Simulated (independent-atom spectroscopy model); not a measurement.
# X-ray reflectivity of WS₂ / ZnO / MoS₂ / SiC

Calculated: specular X-ray reflectivity by Parratt recursion with Névot-Croce roughness and Henke factors; no beam divergence or background; θ is the grazing angle of incidence, not 2θ. Photon energy 6930.3 eV; layers from the top.

```
layer  density (g/cm³)  thickness (nm)  roughness of its top (nm)
  WS₂             7.41            13.6                       0.61
  ZnO             5.11            1.84                       0.55
 MoS₂             5.01            46.5                       0.61
  SiC             3.21       substrate                       0.44
```

```tsv
θ (°)	log₁₀ R
0.07	-0.01
0.09	-0.02
0.11	-0.02
0.13	-0.02
0.15	-0.03
0.17	-0.03
0.19	-0.04
0.21	-0.04
0.23	-0.05
0.25	-0.06
0.27	-0.06
0.29	-0.07
0.31	-0.08
0.33	-0.10
0.35	-0.12
0.37	-0.17
0.39	-0.24
0.41	-0.34
0.43	-0.42
0.45	-0.61
0.47	-0.72
0.49	-0.94
0.51	-1.21
0.53	-1.30
0.55	-1.61
0.57	-1.77
0.59	-1.65
0.61	-1.81
0.63	-1.84
0.65	-1.69
0.67	-1.76
0.69	-1.93
0.71	-1.87
0.73	-1.86
0.75	-2.07
0.77	-2.26
0.79	-2.20
0.81	-2.30
0.83	-2.67
0.85	-2.73
0.87	-2.59
0.89	-2.77
0.91	-2.99
0.93	-2.72
0.95	-2.62
0.97	-2.79
0.99	-2.85
1.01	-2.66
1.03	-2.64
1.05	-2.85
1.07	-2.97
1.09	-2.85
1.11	-2.88
1.13	-3.18
1.15	-3.41
1.17	-3.25
1.19	-3.31
1.21	-3.74
1.23	-3.76
1.25	-3.44
```

The reflectivity stays below one half from 0.41° on. Away from its ends the grid shows 10 minima deeper than 0.02 in log₁₀ R, and log₁₀ R is -3.4 at 1.25°.
